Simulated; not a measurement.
MoSe2:
```cif
data_Mo2Se4
_chemical_formula_sum 'Mo2 Se4'
_space_group_name_H-M_alt 'P 1'
_space_group_IT_number 1
_cell_length_a 3.30732
_cell_length_b 3.30732
_cell_length_c 13.16509
_cell_angle_alpha 90.000
_cell_angle_beta 90.000
_cell_angle_gamma 120.000
loop_
_space_group_symop_operation_xyz
  'x, y, z'
loop_
_atom_site_label
_atom_site_type_symbol
_atom_site_fract_x
_atom_site_fract_y
_atom_site_fract_z
_atom_site_occupancy
Mo1 Mo 0.66667 0.33333 0.75000 1
Mo2 Mo 0.33333 0.66667 0.25000 1
Se1 Se 0.33333 0.66667 0.87570 1
Se2 Se 0.66667 0.33333 0.12430 1
Se3 Se 0.66667 0.33333 0.37570 1
Se4 Se 0.33333 0.66667 0.62430 1
```

Relaxed with r²SCAN+D4.

### Question
Which orbitals make up the states near the band edges in plane-wave PAW r²SCAN+D4?

### Answer
Top 1 eV of the valence band: Mo 4d 65 %, Se 4p 32 %. Bottom 1 eV of the conduction band: Mo 4d 68 %, Se 4p 27 %. Projections are on Löwdin-orthogonalised atomic valence shells; empty p or d shells of many metals are not among them.

### Question
Tabulate the density of states.

### Answer
States/eV per cell of 6 atoms, in 0.25 eV bins, energy from the valence-band maximum.

| E (eV) | total | Se 4p | Mo 4d | Se 4s |
|---|---|---|---|---|
| -7.85 | 0.00 | 0.00 | 0.00 | 0.00 |
| -7.60 | 0.00 | 0.00 | 0.00 | 0.00 |
| -7.35 | 0.00 | 0.00 | 0.00 | 0.00 |
| -7.10 | 0.00 | 0.00 | 0.00 | 0.00 |
| -6.85 | 0.00 | 0.00 | 0.00 | 0.00 |
| -6.60 | 0.02 | 0.01 | 0.00 | 0.00 |
| -6.35 | 0.77 | 0.53 | 0.15 | 0.02 |
| -6.10 | 2.38 | 1.64 | 0.46 | 0.06 |
| -5.85 | 3.47 | 2.32 | 0.80 | 0.08 |
| -5.60 | 6.29 | 3.99 | 1.88 | 0.09 |
| -5.35 | 7.04 | 4.72 | 1.94 | 0.13 |
| -5.10 | 3.39 | 2.23 | 1.00 | 0.08 |
| -4.85 | 1.85 | 1.30 | 0.43 | 0.06 |
| -4.60 | 3.52 | 2.29 | 0.87 | 0.18 |
| -4.35 | 6.42 | 4.08 | 1.62 | 0.37 |
| -4.10 | 6.03 | 3.69 | 1.64 | 0.37 |
| -3.85 | 3.58 | 2.29 | 1.02 | 0.13 |
| -3.60 | 4.82 | 3.02 | 1.56 | 0.11 |
| -3.35 | 7.73 | 4.58 | 2.90 | 0.11 |
| -3.10 | 3.88 | 2.17 | 1.57 | 0.05 |
| -2.85 | 3.00 | 1.63 | 1.27 | 0.03 |
| -2.60 | 4.57 | 2.57 | 1.82 | 0.10 |
| -2.35 | 7.70 | 5.04 | 2.30 | 0.20 |
| -2.10 | 7.31 | 4.66 | 2.38 | 0.13 |
| -1.85 | 4.90 | 3.36 | 1.34 | 0.07 |
| -1.60 | 4.77 | 3.51 | 1.07 | 0.05 |
| -1.35 | 3.09 | 1.68 | 1.27 | 0.03 |
| -1.10 | 7.12 | 2.26 | 4.58 | 0.09 |
| -0.85 | 4.65 | 1.58 | 2.90 | 0.05 |
| -0.60 | 2.75 | 0.78 | 1.89 | 0.03 |
| -0.35 | 0.76 | 0.23 | 0.50 | 0.02 |
| -0.10 | 0.19 | 0.06 | 0.12 | 0.01 |
| 0.15 | 0.00 | 0.00 | 0.00 | 0.00 |
| 0.40 | 0.00 | 0.00 | 0.00 | 0.00 |
| 0.65 | 0.00 | 0.00 | 0.00 | 0.00 |
| 0.90 | 0.00 | 0.00 | 0.00 | 0.00 |
| 1.15 | 1.05 | 0.30 | 0.68 | 0.02 |
| 1.40 | 4.63 | 1.22 | 3.16 | 0.07 |
| 1.65 | 7.24 | 1.77 | 5.21 | 0.08 |
| 1.90 | 8.12 | 2.32 | 5.35 | 0.13 |
| 2.15 | 7.76 | 2.53 | 4.72 | 0.13 |
| 2.40 | 6.79 | 2.92 | 3.45 | 0.16 |
| 2.65 | 5.36 | 2.32 | 2.68 | 0.13 |
| 2.90 | 4.54 | 2.03 | 2.20 | 0.11 |
| 3.15 | 2.96 | 1.35 | 1.38 | 0.10 |
| 3.40 | 2.90 | 1.43 | 1.30 | 0.07 |
| 3.65 | 5.07 | 2.41 | 2.32 | 0.16 |
| 3.90 | 3.81 | 1.75 | 1.75 | 0.16 |
| 4.15 | 2.58 | 1.12 | 1.21 | 0.15 |
| 4.40 | 1.19 | 0.50 | 0.58 | 0.08 |
| 4.65 | 0.00 | 0.00 | 0.00 | 0.00 |
| 4.90 | 0.00 | 0.00 | 0.00 | 0.00 |
| 5.15 | 0.00 | 0.00 | 0.00 | 0.00 |
| 5.40 | 0.12 | 0.01 | 0.00 | 0.00 |
| 5.65 | 0.54 | 0.04 | 0.02 | 0.01 |
| 5.90 | 1.19 | 0.09 | 0.04 | 0.01 |

Space group P6_3/mmc. The r²SCAN+D4 relaxation kept the symmetry of its start; of distortions, only those at the zone centre were tested. The run is not spin-polarised. Spin–orbit coupling is left out wherever it is not named.

Potentials: the earlier of the program's two PAW sets.
